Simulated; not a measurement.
MgO (rock salt)

```xyz
2
Lattice="0.0000 2.1071 2.1071 2.1071 0.0000 2.1071 2.1071 2.1071 0.0000" Properties=species:S:1:pos:R:3 pbc="T T T"
Mg     0.0000     0.0000     0.0000
O      2.1071     2.1071     2.1071
```

Equation-of-state scan: isotropic scaling of the cell above, V₀ being its volume. Symmetry pins the atoms to their sites.

Calculation: PBEsol (plane waves to 420 eV, PAW, scalar-relativistic). k mesh 13×13×13 (Γ-centred), Fermi-Dirac smearing 0.05 eV. The energy includes the smearing's −TS. MgO was relaxed with its symmetry unable to fall. The relaxation of MgO began in Pnma and ended in this group. ΔE is measured from the relaxed starting cell.

```json
[
 {"V (Å³/atom)": "8.419", "ΔE (meV/atom)": "55.0"},
 {"V (Å³/atom)": "8.606", "ΔE (meV/atom)": "34.0"},
 {"V (Å³/atom)": "8.794", "ΔE (meV/atom)": "18.4"},
 {"V (Å³/atom)": "8.981", "ΔE (meV/atom)": "7.9"},
 {"V (Å³/atom)": "9.168", "ΔE (meV/atom)": "1.9"},
 {"V (Å³/atom)": "9.355", "ΔE (meV/atom)": "0.0"},
 {"V (Å³/atom)": "9.542", "ΔE (meV/atom)": "1.8"},
 {"V (Å³/atom)": "9.729", "ΔE (meV/atom)": "6.9"},
 {"V (Å³/atom)": "9.916", "ΔE (meV/atom)": "15.0"},
 {"V (Å³/atom)": "10.103", "ΔE (meV/atom)": "25.8"},
 {"V (Å³/atom)": "10.290", "ΔE (meV/atom)": "39.1"}
]
```

**Question.** What is the fitted pressure derivative B₀′?

**Answer.** 4.1.

**Question.** What bulk modulus B₀ follows from a third-order Birch-Murnaghan fit?

**Answer.** 157 GPa. Check by three points about V = 9.355 Å³/atom, step 0.187: d²E/dV² ≈ (1.9 − 2·0.0 + 1.8) meV / 0.187² = 0.106 eV/Å⁶, and V·d²E/dV² × 160.2 = 158 GPa.

(Under strain, the slope of the energy per volume gives the stress and its curvature an elastic modulus.)
